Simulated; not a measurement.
TaO₃ (Pm-3m): electronic heat capacity from the density of states

Computed with DFT PBE, scalar-relativistic, plane waves, PAW.

Settings: cutoff 420 eV, Γ-centred mesh 10×10×10 on the computed 4-atom cell, Gaussian smearing of 0.10 eV; collinear spin from starting moments 0 0.35 0.35 0.35 μB.

Relaxed cell: Pm-3m, a = 3.956 Å, b = 3.956 Å, c = 3.956 Å, α = 90.00°, β = 90.00°, γ = 90.00°, 4 atoms in the primitive cell. Whether it is the stable form of this composition wasn't checked.

The density of states at the Fermi level is 1.727 states/eV in the cell of 4 atoms (1 formula unit; both spins, tetrahedra on a 15×15×15 mesh). The run ends with a moment of 0.98 μB a cell (largest on a site 0.32 μB), and the figure is for this state; a paramagnetic sample can have a quite different one. Another magnetic order, if the compound takes it, can change N(E_F) and the shape of the cell a good deal, and may open a gap, where γ is close to zero.

Q: What Sommerfeld coefficient does this give?

A: Per formula unit N(E_F) = 1.727 states/eV. γ = (π²/3) k_B² N(E_F) N_A = 2.357 mJ/(mol K²) per state/eV, so γ = 4.1 mJ/(mol K²), a mole of formula units. This is the bare band result: a measured γ of the same phase and magnetic order is as a rule larger by a factor 1 + λ from phonons and spin fluctuations. N(E_F) at one energy is sensitive to the mesh where the density of states has sharp peaks.

Spin-orbit coupling is left out, which matters for the bands of heavy elements.

Only this magnetic start was tried.

Run time: a run of the calculation behind this (4 atoms in its input, 2 SCF iterations) took 65 s (wall time) on one thread of Arm Neoverse V1. The command was `dft run input.yaml --threads 1 --pin off --max-ram 2560MiB --backend cpu --events-out ev --progress --plain --runs-dir out`. The host was shared with other jobs. The program was a development build.
